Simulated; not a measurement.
A run. Input:

Input:
```yaml
crystal:
  lattice:
    - [2.9896288204, 1.7260630042, 3.9428606196]
    - [-2.9896288204, 1.7260630042, 3.9428606196]
    - [0.0, -3.4521260085, 3.9428606196]
  atoms:
    - { symbol: B, position: [0.1838939775, 0.7175198793, 0.1838939775] }
    - { symbol: B, position: [0.8161060225, 0.2824801207, 0.8161060225] }
    - { symbol: B, position: [0.1838939775, 0.1838939775, 0.7175198793] }
    - { symbol: B, position: [0.8161060225, 0.8161060225, 0.2824801207] }
    - { symbol: B, position: [0.7175198793, 0.1838939775, 0.1838939775] }
    - { symbol: B, position: [0.2824801207, 0.8161060225, 0.8161060225] }
    - { symbol: B, position: [0.0127717025, 0.3265656203, 0.0127717025] }
    - { symbol: B, position: [0.9872282975, 0.6734343797, 0.9872282975] }
    - { symbol: B, position: [0.0127717025, 0.0127717025, 0.3265656203] }
    - { symbol: B, position: [0.9872282975, 0.9872282975, 0.6734343797] }
    - { symbol: B, position: [0.3265656203, 0.0127717025, 0.0127717025] }
    - { symbol: B, position: [0.6734343797, 0.9872282975, 0.9872282975] }
    - { symbol: P, position: [0.4051387886, 0.4051387886, 0.4051387886] }
    - { symbol: P, position: [0.5948612114, 0.5948612114, 0.5948612114] }
kpoints:
  mp_grid: { grid: [6, 6, 6] }
  band_path:
    path:
      - [[0.0, 0.0, 0.0], [0.5, 0.5, 0.5], [0.7055720754, 0.2944279246, 0.5]]  # Γ-T-H_2
      - [[0.5, -0.2944279246, 0.2944279246], [0.5, 0.0, 0.0], [0.0, 0.0, 0.0], [0.3972139623, -0.3972139623, 0.0]]  # H_0-L-Γ-S_0
      - [[0.6027860377, 0.0, 0.3972139623], [0.5, 0.0, 0.5], [0.0, 0.0, 0.0]]  # S_2-F-Γ
      - [VBM, CBM]
    npoints: 9
hamiltonian:
  xc: r2scan
  pseudopotentials: { paw: { folder: ./paw }, kind: paw }
scf:
  n_extra_bands: 28
  convergence: { dr2_threshold: 0.0000000001 }
  occupations: { method: fixed }
checkpoint: { write: static.run }
output:
  forces: true
  stress: true
  eigenvalues: true
  cutoff_correction: 700 eV
  dos:
    e_range: [-15.0, 12.0]
    de: 0.05
    nscf_kmesh: { grid: [9, 9, 9] }
    projected: { site_lists: { cell: [B, P] } }
```

Output (shortened):

```
Pseudopotential: B, paw, valence charge 3
Pseudopotential: P, paw, valence charge 5
Functional definition: r2SCAN
Crystal: 14 atoms, lattice volume = 122.078 Å³
Basis set: ecut = 500 eV, 3093 PW (Γ), exchange–correlation on 160×160×160 points (64 copies of the dense FFT grid, shifted against one another)
Bands: 51, of which v1, the nominal top of the filled ones, is band 23 counted from 1 (22 counted from 0)
Symmetry: 12 space group operations
Space group: R-3m (ITA 166), of the structure as read, at distance tolerance 5.0e-5 Å
k-points: 32 of 216
SCF iter   1: F=—  HF=-3406.963122 eV  |F-HF|=—  |Δ(HF+E_count)|=         —  Δρ=9.23e-2  dr2=2.06e1  dr2_τ=2.33e0  ethr=3.10e-3  ⟨swp⟩=4.8  Hψ=6052  notcnv=0  defer=787
preconditioner: auto → Resta (q_TF=auto, 2.319 Å⁻¹)
SCF iter   2: F=—  HF=-3402.129382 eV  |F-HF|=—  |Δ(HF+E_count)|=    4.83e0  Δρ=4.56e-2  dr2=3.68e0  dr2_τ=4.97e-2  ethr=3.10e-3  ⟨swp⟩=3.1  Hψ=2767  notcnv=0  defer=816
SCF iter   3: F=—  HF=-3401.535308 eV  |F-HF|=—  |Δ(HF+E_count)|=   5.94e-1  Δρ=1.00e-2  dr2=1.36e-1  dr2_τ=3.17e-3  ethr=3.10e-3  ⟨swp⟩=3.0  Hψ=2184  notcnv=0  defer=820
SCF iter   4: F=—  HF=-3401.542099 eV  |F-HF|=—  |Δ(HF+E_count)|=   6.79e-3  Δρ=1.46e-3  dr2=2.95e-3  dr2_τ=3.95e-4  ethr=2.95e-4  ⟨swp⟩=3.0  Hψ=2283  notcnv=0  defer=827
SCF iter   5: F=—  HF=-3401.542522 eV  |F-HF|=—  |Δ(HF+E_count)|=   4.23e-4  Δρ=4.29e-4  dr2=1.37e-4  dr2_τ=1.18e-5  ethr=6.41e-6  ⟨swp⟩=2.1  Hψ=1573  notcnv=0  defer=830
SCF iter   6: F=—  HF=-3401.542640 eV  |F-HF|=—  |Δ(HF+E_count)|=   1.18e-4  Δρ=5.73e-5  dr2=3.01e-6  dr2_τ=9.82e-8  ethr=2.98e-7  ⟨swp⟩=2.1  Hψ=1650  notcnv=0  defer=822
SCF iter   7: F=—  HF=-3401.542638 eV  |F-HF|=—  |Δ(HF+E_count)|=   1.80e-6  Δρ=7.35e-6  dr2=6.90e-8  dr2_τ=7.13e-9  ethr=6.54e-9  ⟨swp⟩=2.2  Hψ=2114  notcnv=0  defer=777
SCF iter   8: F=—  HF=-3401.542638 eV  |F-HF|=—  |Δ(HF+E_count)|=   1.99e-8  Δρ=1.13e-6  dr2=1.29e-9  dr2_τ=1.12e-10  ethr=1.50e-10  ⟨swp⟩=2.0  Hψ=1568  notcnv=0  defer=777
SCF iter   9: F=-3401.542638 eV  HF=-3401.542638 eV  |F-HF|=2.00e-11  |Δ(HF+E_count)|=   1.05e-9  Δρ=1.81e-7  dr2=4.20e-11  dr2_τ=1.35e-12  ethr=1.00e-12  ⟨swp⟩=16.8  Hψ=13542  notcnv=0
SCF 1 converged in 9 iterations: F = -3401.542638 eV  dr2 = 4.20e-11
NSCF: frozen V_eff on 32 k-points
NSCF: frozen V_eff on 32 k-points
NSCF: frozen V_eff on 32 k-points
NSCF: frozen V_eff on 32 k-points
NSCF: frozen V_eff on 21 k-points
NSCF: frozen V_eff on 9 k-points
NSCF: frozen V_eff on 18 k-points
NSCF: frozen V_eff on 18 k-points
NSCF: frozen V_eff on 12 k-points
NSCF: frozen V_eff on 5 k-points
NSCF: frozen V_eff on 76 k-points
NSCF: frozen V_eff on 85 k-points
SCF converged after 9 iterations
Free energy (F): -3401.542638 eV
Harris-Foulkes:  -3401.542638 eV  (|F-HF|=2.00e-11)
Internal energy: -3401.542638 eV  (E = F + TS)
E sigma→0 (E₀):  -3401.542638 eV
Estimated correction to a cutoff of 700 eV: -0.005420 eV
Fermi energy:    7.625870 eV
--- Per-component energies (eV) ---
  E_band       = 82.130285
  E_kinetic    = 743.762272
  E_local      = -489.730435  (includes V_loc(G=0)·N_el)
  E_nonlocal   = 154.243288
  E_hartree    = 164.882123
  E_xc         = -525.156982
  E_vxc        = -637.968877  (∫ρ·V_xc dr)
  E_paw        = -2088.051490  (= ΣΔE_a)
  E_vpaw       = -47.675440  (= ΣTr[D̂ρ^β])
  E_aug_tail   = 0.000005  (compensation charges beyond the density's cutoff)
  E_vtau       = 29.735253  (kinetic-family band-sum trace: ∫τ·v_τ [+ j·A + Jᵃ·Aᵃ] dr)
  E_ewald      = -1361.088428
  E_core_change = -0.402991  (= ΣΔE_core)
  E_smearing   =  0.000000  (= −TS)
  E_closure    = 0.000000  (closes the sum)
  Σ components = -3401.542638   (vs F -3401.542638, Δ=0.00e0)
  [band-id]    e_kinetic+e_local+e_nonlocal+2·e_hartree+e_vxc+e_vpaw+e_augmentation_tail+e_vtau = 82.130312   (vs E_band 82.130285, Δ=2.76e-5)
--- Forces (eV/Å), atoms counted from 1 ---
  atom   1  B      0.00040246    -0.00023236    -0.00059645
  atom   2  B     -0.00040246     0.00023236     0.00059645
  atom   3  B      0.00000000     0.00046472    -0.00059645
  atom   4  B      0.00000000    -0.00046472     0.00059645
  atom   5  B     -0.00040246    -0.00023236    -0.00059645
  atom   6  B      0.00040246     0.00023236     0.00059645
  atom   7  B      0.00008057    -0.00004652    -0.00050412
  atom   8  B     -0.00008057     0.00004652     0.00050412
  atom   9  B      0.00000000     0.00009304    -0.00050412
  atom  10  B      0.00000000    -0.00009304     0.00050412
  atom  11  B     -0.00008057    -0.00004652    -0.00050412
  atom  12  B      0.00008057     0.00004652     0.00050412
  atom  13  P      0.00000000     0.00000000     0.00096787
  atom  14  P      0.00000000     0.00000000    -0.00096787
  max |Σ_I F_I| component: 7.59e-18 eV/Å
--- Stress (GPa, compression-positive) ---
        0.007514       0.000000       0.000000
        0.000000       0.007514       0.000000
        0.000000       0.000000      -0.018769
  P = ⅓ Tr σ = -0.0012 GPa (-0.012 kbar)
--- Band table (eV; the first three rows and the last of 32) ---
  k-point 0: bands = ["-8.1053", "-4.6966", "-3.1508", "-3.1508", "-2.8972", "-1.6368", "-0.3144", "-0.3144", "0.8150", "0.8150", "1.4734", "2.2482", "2.5029", "2.5029", "3.8109", "5.2343", "5.2343", "5.3934", "6.1282", "7.1644", "7.1644", "7.5601", "7.5601", …
  k-point 1: bands = ["-7.9883", "-5.0991", "-3.1560", "-3.0353", "-2.8385", "-1.9495", "-0.1858", "0.0329", "0.5031", "1.1777", "1.5844", "1.7319", "3.0297", "3.4028", "4.1611", "4.4466", "4.8085", "5.4323", "6.4522", "6.7211", "6.9786", "7.1481", "7.5823", …
  k-point 2: bands = ["-7.6734", "-5.8310", "-3.1613", "-3.0987", "-2.4688", "-2.3701", "-0.2202", "0.1129", "0.5069", "1.3968", "2.1961", "2.6447", "3.0667", "3.5202", "4.3102", "4.7774", "5.0606", "5.4298", "5.7630", "5.7637", "6.4121", "6.7285", "7.5811", …
  k-point 31: bands = ["-7.3092", "-5.4447", "-3.4554", "-3.4554", "-3.3176", "-3.2166", "-0.8293", "-0.8293", "1.9734", "1.9734", "2.3582", "3.4083", "4.2566", "4.2566", "4.6224", "4.6224", "5.2267", "5.9712", "6.4275", "6.4275", "6.7931", "6.7931", …
```

Cost: very roughly 80 core-seconds on shared cores.

The workflow started from a Materials Project entry (that database holds measured and hypothetical structures alike); the Crystallography Open Database copy checked does not list it. Whether it is the stable phase at ambient conditions was not checked. Symmetry was held in the r²SCAN relaxation; whether a distortion lowers the energy is not shown.

Potentials: the earlier of the program's two PAW sets. The files were generated under PBE; for other functionals the program regenerates the frozen cores, and for LDA and PBEsol the local potential too.

The program is a plane-wave DFT code.
